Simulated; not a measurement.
The runs began from a structure in Materials Project; this end point is another cell, not compared with measured phases.

A relaxed structure of AlPt₃. Space group Pm-3m (No. 221), Cu3Au type. All values below come from PBEsol (plane waves to 420 eV, PAW, scalar-relativistic). The database structure it started from has P4/mbm (No. 127); the relaxation ended in another group.

Space group Pm-3m (No. 221); a = 3.874 Å, b = 3.874 Å, c = 3.874 Å, α = 90.00°, β = 90.00°, γ = 90.00°

| atom | site | symmetry | x | y | z |
|---|---|---|---|---|---|
| Al | 1b | m-3m | 0.5000 | 0.5000 | 0.5000 |
| Pt | 3d | 4/mm.m | 0.0000 | 0.0000 | 0.5000 |

```json
{
 "volume_per_atom": "14.54 Å³",
 "band_gap": "no gap (metallic)",
 "shortest_distances": "Al–Pt 2.74 Å; Pt–Pt 2.74 Å",
 "k-mesh": "12×12×12"
}
```

Band energies at high-symmetry points (eV from the Fermi level; labels of this space group; no spin-orbit coupling), from −5 eV up to 4.2 eV:

```
point                                                                                     energies
-----  -------------------------------------------------------------------------------------------
Γ                                 -2.53 -2.53 -2.53 -0.92 -0.92 0.14 0.15 0.15 0.15 0.65 0.65 0.65
X                            -4.28 -3.72 -3.72 -3.30 -3.24 -2.59 -2.22 -2.22 -1.99 -0.75 0.66 4.03
M          -4.87 -4.80 -4.65 -4.65 -3.63 -3.63 -2.63 -2.62 -2.62 -2.58 -1.74 -1.60 -0.89 1.74 1.74
R      -4.00 -4.00 -4.00 -2.60 -2.60 -2.60 -2.21 -2.21 -2.21 -1.83 -1.83 -0.49 0.17 0.17 0.17 3.75
```

No spin polarisation in the result.

The run could not lose the symmetry of its start; a randomly shaken copy of 4 atoms returns to this structure.
